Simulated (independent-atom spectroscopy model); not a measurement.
## Nb₄GaSe₈: calculated X-ray and electron spectroscopy data

Density 6.3 g/cm³ (from a cell in the Crystallography Open Database); formula mass 1070 g/mol; mass fractions Nb 34.6 %, Ga 6.5 %, Se 58.9 %.

**Photoelectron survey.** Simulated without chemical shifts from Dirac-Slater cross sections, dipole angular factors and TPP-2M paths; analyser transmission is flat. The TPP-2M gap parameter is set to 0, which shortens the paths if the solid is an insulator. At this photon energy non-dipole terms are ignored and TPP-2M is extrapolated. Listed are full shells bound by more than 14 eV, with kinetic energy above 150 eV and area above 1 % of the strongest (a doublet is listed only if both partners pass the cuts on binding and kinetic energy, and then whole if its stronger partner passes 1 %); Auger lines and the 2s levels of N, O and F are left out, and shallow levels are bands in real solids.

Conditions: photon energy 2984.3 eV, 54.7° between source and analyser.

| binding energy (eV) | assignment | relative intensity |
| --- | --- | --- |
| 30.8 | Nb 4p3/2 | 2.9 |
| 32.6 | Nb 4p1/2 | 1.6 |
| 54.6 | Se 3d5/2 | 4.1 |
| 55.5 | Se 3d3/2 | 2.8 |
| 56.4 | Nb 4s | 2.0 |
| 100.0 | Ga 3p3/2 | 1.6 |
| 103.5 | Ga 3p1/2 | 0.83 |
| 159.5 | Ga 3s | 1.3 |
| 160.7 | Se 3p3/2 | 18.8 |
| 166.5 | Se 3p1/2 | 10.0 |
| 202.3 | Nb 3d5/2 | 8.3 |
| 205.0 | Nb 3d3/2 | 5.8 |
| 229.6 | Se 3s | 13.0 |
| 360.6 | Nb 3p3/2 | 19.4 |
| 376.1 | Nb 3p1/2 | 10.3 |
| 466.6 | Nb 3s | 10.2 |
| 1116.4 | Ga 2p3/2 | 9.8 |
| 1143.2 | Ga 2p1/2 | 5.1 |
| 1299.0 | Ga 2s | 5.3 |
| 1433.9 | Se 2p3/2 | 100.0 |
| 1474.3 | Se 2p1/2 | 52.0 |
| 1652.0 | Se 2s | 42.6 |
| 2371.0 | Nb 2p3/2 | 52.5 |
| 2465.0 | Nb 2p1/2 | 24.9 |
| 2698.0 | Nb 2s | 10.0 |

**Electron-excited X-ray lines.** Calculated thin-foil intensities (RBEB ionisation, xraylib yields and rates) for an ideal detector. Only a fixed set of main lines is modelled (Kα, Kβ; from Sc Lℓ, Lη, Lα, Lβ1-4,6,15, Lγ1-3; from Gd Mα and Mβ, which are rough), and Siegbahn partners within 80 eV are merged at their weighted mean. Lines under 0.5 % are left out.

Conditions: 120 keV beam, spectrum up to 20 keV.

Peaks as energy (keV) (assignment, relative intensity): 0.957 (Ga Lℓ, 0.62), 1.098 (Ga Lα1,2, 11.9), 1.125 (Ga Lβ1, 5.4), 1.193 (Ga Lβ3,4, 0.67), 1.204 (Se Lℓ, 4.5), 1.245 (Se Lη, 1.7), 1.379 (Se Lα1,2, 100.0), 1.419 (Se Lβ1, 42.7), 1.490 (Se Lβ3,4, 5.9), 1.902 (Nb Lℓ, 2.0), 1.996 (Nb Lη, 0.59), 2.166 (Nb Lα1,2, 52.9), 2.257 (Nb Lβ1, 19.0), 2.329 (Nb Lβ3,4, 4.3), 2.367 (Nb Lβ2,15, 1.3), 2.664 (Nb Lγ2,3, 0.64), 9.243 (Ga Kα1,2, 9.9), 10.263 (Ga Kβ1,3, 1.4), 11.208 (Se Kα1,2, 66.9), 12.494 (Se Kβ1,3, 10.0), 12.652 (Se Kβ2, 0.55), 16.521 (Nb Kα2, 7.2), 16.615 (Nb Kα1, 13.8), 18.617 (Nb Kβ1,3, 3.5), 18.952 (Nb Kβ2, 0.52).

**Electron mean free paths.** Computed with TPP-2M (inelastic) and free-atom Dirac partial waves (elastic, transport); the effective attenuation length for overlayers is L = λ(1 − 0.738 ω) with albedo ω = λ/(λ + λ_tr). The TPP-2M gap parameter is set to 0, which shortens the paths if the solid is an insulator. Both formulas are extrapolated above 2 keV.

TPP-2M valence count per formula unit: 71; free-electron plasmon energy 18.6 eV.

| energy (eV) | inelastic λ (nm) | elastic (nm) | transport (nm) | albedo | attenuation length (nm) |
| --- | --- | --- | --- | --- | --- |
| 100 | 0.508 | 0.325 | 1.13 | 0.310 | 0.391 |
| 200 | 0.681 | 0.458 | 1.30 | 0.343 | 0.509 |
| 300 | 0.862 | 0.557 | 1.63 | 0.345 | 0.642 |
| 1000 | 2.00 | 1.03 | 5.39 | 0.271 | 1.60 |
| 1400 | 2.59 | 1.24 | 8.26 | 0.239 | 2.13 |
| 1480 | 2.71 | 1.28 | 8.86 | 0.234 | 2.24 |
| 1830 | 3.20 | 1.45 | 11.8 | 0.214 | 2.69 |
| 5000 | 7.23 | 2.66 | 49.9 | 0.127 | 6.56 |

**Core-loss edges.** Calculated core-loss signals from Born partial cross sections, each subshell integrated from its own tabulated edge; fine structure, white lines and giant resonances are missing. Listed are K, p, d and f edges from 35 to 3200 eV; where a pair is split by more than 0.35 of the window only the lower edge is given, and overlap of windows is ignored.

Conditions: 300 keV beam, collection semi-angle 10 mrad, window 50 eV.

```
edge (eV)  assignment  relative intensity  cross section (b)
       55     Se M4,5               100.0              53900
      100     Ga M2,3                 1.5               6630
      161     Se M2,3                 7.3               3930
      202     Nb M4,5                 9.4              10100
      361     Nb M2,3                 1.5               1650
     1116       Ga L3               0.060                259
     1434       Se L3                0.25                137
     2371       Nb L3               0.032               35.0
```
